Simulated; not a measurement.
# Bi started on a Ga site and a Ga vacancy, 4.50 Å apart on the ideal sites in wurtzite GaN, 95 atoms, charge 0

Method: DFT, PBEsol, PAW, plane waves.

Command:

```sh
dft run in.yaml --threads 4 --pin off --max-ram 61750MiB --runs-dir r --events-out ev --progress --plain --backend cuda --devices 0, --max-vram 37GiB
```

The input less its lattice and atoms (starting moments on atoms near the defect: 1 μB in all):

```yaml
crystal:
  symmetry: { detect: false }
kpoints:
  mp_grid: { grid: [1, 1, 1], shift: [0.25, 0.25, 0.25] }
hamiltonian:
  xc: pbesol
magnetization:
  spin_polarized: true
scf:
  occupations: { method: fermi_dirac, width: 0.01 }
relax:
  f_tol: 0.03
  max_steps: 80
  escape_saddle: false
  adjacent_minimum: "off"
output:
  forces: true
  eigenvalues: true
  populations: true
```

Start:

```
Ga N Bi
1.0
     9.54824    0.00000    0.00000
     0.00000   11.02535    0.00000
     0.00000    0.00000   10.37124
Ga N Bi
46 48 1
Direct
  0.16807 0.08138 0.25167
  0.16735 0.08424 0.74696
  0.99999 0.33199 0.24968
  0.00210 0.33107 0.74932
  0.50038 0.08469 0.74928
  0.33375 0.33352 0.24907
  0.33584 0.33583 0.74923
  0.16379 0.58549 0.24568
  0.16657 0.58332 0.74922
  0.00054 0.83278 0.25017
  0.00209 0.83146 0.75215
  0.83135 0.08317 0.24991
  0.83434 0.08793 0.74897
  0.66686 0.33390 0.24993
  0.66608 0.33467 0.74908
  0.49974 0.58381 0.24910
  0.49976 0.58101 0.74856
  0.32953 0.83360 0.25133
  0.33341 0.83616 0.74640
  0.83446 0.58303 0.24920
  0.83218 0.58411 0.74587
  0.66666 0.83501 0.25021
  0.66519 0.83247 0.75368
  0.00098 0.16608 0.49836
  0.00022 0.16932 0.99848
  0.33151 0.16595 0.49930
  0.33192 0.17161 0.99899
  0.16923 0.41706 0.49933
  0.16565 0.41715 0.99916
  0.99767 0.66863 0.49992
  0.00229 0.66820 0.99922
  0.66619 0.16748 0.50031
  0.66951 0.16539 0.99917
  0.50051 0.42067 0.00220
  0.33465 0.67013 0.49854
  0.33605 0.66959 0.99767
  0.16939 0.91685 0.49814
  0.16600 0.91833 0.00208
  0.83504 0.41603 0.50124
  0.83209 0.41873 0.00045
  0.66697 0.66428 0.50202
  0.66695 0.66838 0.99729
  0.49921 0.91863 0.50038
  0.50040 0.91735 0.00303
  0.83274 0.91853 0.50002
  0.83144 0.91500 0.00036
  0.00084 0.16548 0.18711
  0.99772 0.16458 0.68859
  0.33190 0.16436 0.18762
  0.33460 0.16582 0.68659
  0.16494 0.41770 0.18770
  0.16582 0.41753 0.68770
  0.99700 0.66758 0.18699
  0.99818 0.66669 0.68776
  0.66357 0.16535 0.18724
  0.66533 0.16693 0.68715
  0.49822 0.41715 0.18690
  0.50153 0.41663 0.68725
  0.33206 0.66854 0.18752
  0.33404 0.66598 0.68712
  0.16325 0.91763 0.18792
  0.16829 0.91666 0.68476
  0.83144 0.41830 0.18402
  0.83493 0.41488 0.68938
  0.66611 0.66567 0.18698
  0.66502 0.66870 0.68983
  0.49790 0.91592 0.18971
  0.50035 0.91602 0.68735
  0.83265 0.91595 0.18843
  0.83115 0.91894 0.68688
  0.16869 0.08523 0.44382
  0.16908 0.07982 0.93804
  0.00217 0.33603 0.43793
  0.00043 0.33287 0.93580
  0.50220 0.08444 0.43368
  0.50198 0.08188 0.93818
  0.33442 0.33520 0.43421
  0.33208 0.33449 0.94104
  0.16738 0.58511 0.44128
  0.16738 0.58462 0.93739
  0.99941 0.83314 0.43346
  0.99947 0.82969 0.93769
  0.83194 0.08475 0.43668
  0.83398 0.08155 0.93949
  0.66749 0.33314 0.44075
  0.66555 0.33456 0.93969
  0.50462 0.58383 0.43891
  0.50053 0.57858 0.93894
  0.33239 0.83214 0.43682
  0.33314 0.83336 0.93561
  0.83285 0.58355 0.44026
  0.83128 0.58504 0.93897
  0.66568 0.83030 0.43387
  0.66748 0.83170 0.93456
  0.50108 0.41563 0.49846
```

Steps:

```json
{"step": "start", "energy less the first (eV)": "0.000", "largest force component (eV/Å)": "3.387"}
{"step": "1", "energy less the first (eV)": "-3.213", "largest force component (eV/Å)": "1.071"}
{"step": "2", "energy less the first (eV)": "-3.697", "largest force component (eV/Å)": "0.412"}
{"step": "3", "energy less the first (eV)": "-3.791", "largest force component (eV/Å)": "0.353"}
{"step": "4", "energy less the first (eV)": "-3.818", "largest force component (eV/Å)": "0.043"}
{"step": "5", "energy less the first (eV)": "-3.818", "largest force component (eV/Å)": "0.017"}
```

End:

```xyz
95
Lattice="9.5482 0.0000 0.0000 0.0000 11.0254 0.0000 0.0000 0.0000 10.3712" Properties=species:S:1:pos:R:3 pbc="T T T"
Ga    1.6118    0.9014    2.5817
Ga    1.5800    0.9131    7.7769
Ga    0.0017    3.6539    2.5665
Ga    0.0001    3.6627    7.7911
Ga    4.7738    0.9159    7.7346
Ga    3.1641    3.6319    2.4901
Ga    3.1213    3.6367    7.8384
Ga    1.5810    6.4388    2.5883
Ga    1.5855    6.4417    7.7917
Ga    9.5450    9.1958    2.5788
Ga    9.5467    9.1951    7.7806
Ga    7.9261    0.9045    2.5798
Ga    7.9650    0.9134    7.7778
Ga    6.3968    3.6324    2.4876
Ga    6.4287    3.6360    7.8392
Ga    4.7748    6.4911    2.4906
Ga    4.7738    6.5093    7.8383
Ga    3.1985    9.2377    2.5711
Ga    3.1818    9.2106    7.7745
Ga    7.9673    6.4424    2.5879
Ga    7.9618    6.4424    7.7917
Ga    6.3419    9.2417    2.5703
Ga    6.3636    9.2109    7.7747
Ga    9.5477    1.8250    5.1799
Ga    9.5467    1.8234    0.0107
Ga    3.1873    1.7321    5.1693
Ga    3.1940    1.8001    0.0067
Ga    1.5254    4.6139    5.2008
Ga    1.5836    4.5984    0.0087
Ga    0.0008    7.3676    5.1883
Ga    9.5481    7.3583    0.0026
Ga    6.3629    1.7318    5.1677
Ga    6.3534    1.8020    0.0157
Ga    4.7760    4.5996    0.0053
Ga    3.1276    7.4298    5.1949
Ga    3.1646    7.3838    0.0074
Ga    1.5793   10.1102    5.1747
Ga    1.5882   10.1108   10.3649
Ga    8.0283    4.6157    5.2014
Ga    7.9679    4.6005    0.0090
Ga    6.4213    7.4306    5.1945
Ga    6.3834    7.3847    0.0079
Ga    4.7736   10.1580    5.1410
Ga    4.7722   10.1203    0.0119
Ga    7.9681   10.1097    5.1741
Ga    7.9574   10.1115   10.3657
N     9.5459    1.8245    1.9557
N     9.5475    1.8441    7.1267
N     3.0335    1.8875    1.8756
N     3.1595    1.8530    7.1419
N     1.5743    4.6148    1.9536
N     1.5893    4.6025    7.1405
N     0.0008    7.3580    1.9535
N     0.0003    7.3521    7.1357
N     6.5002    1.8877    1.8836
N     6.3879    1.8531    7.1411
N     4.7779    4.6081    1.9933
N     4.7751    4.6003    7.2783
N     3.1512    7.3513    1.9523
N     3.1803    7.3483    7.1349
N     1.5778   10.0986    1.9414
N     1.5844   10.1051    7.1221
N     7.9848    4.6246    1.9537
N     7.9612    4.6034    7.1408
N     6.3961    7.3559    1.9528
N     6.3677    7.3489    7.1350
N     4.7677    9.9508    1.8727
N     4.7729   10.0887    7.1282
N     7.9644   10.0992    1.9417
N     7.9617   10.1053    7.1222
N     1.5684    0.9083    4.5357
N     1.5789    0.9123    9.7099
N     0.0009    3.6646    4.5310
N     0.0001    3.6721    9.7318
N     4.7744    0.9379    4.6620
N     4.7730    0.9177    9.6880
N     3.0513    3.6103    4.4884
N     3.1829    3.6838    9.7545
N     1.5915    6.4326    4.5514
N     1.5889    6.4331    9.7314
N     9.5467    9.1803    4.5348
N     9.5462    9.1839    9.7246
N     7.9790    0.9062    4.5356
N     7.9645    0.9129    9.7110
N     6.5024    3.6102    4.4879
N     6.3666    3.6840    9.7550
N     4.7737    6.5821    4.4918
N     4.7732    6.4511    9.7654
N     3.1718    9.2130    4.5316
N     3.1680    9.1942    9.7073
N     7.9556    6.4345    4.5517
N     7.9575    6.4348    9.7310
N     6.3725    9.2131    4.5310
N     6.3752    9.1951    9.7078
Bi    4.7788    4.5845    5.1594
```

The calculation finished and met its thresholds.

Time: 27 s of wall time on one NVIDIA H100 with 4 processor threads, on a host shared with other runs; peak host memory 1.6 GiB.

**Question.** How much energy did the relaxation gain, and which atom moved most?

**Answer.** 3.82 eV in 5 steps, from a start with small random displacements; atom 55 (N) moved 0.19 Å, the median atom 0.04 Å (drift of the whole cell removed).

The moment started at 1 μB and ended at 1.0 μB; no other spin state is shown. The one k point has no symmetry partners, which can distort the end along one axis.
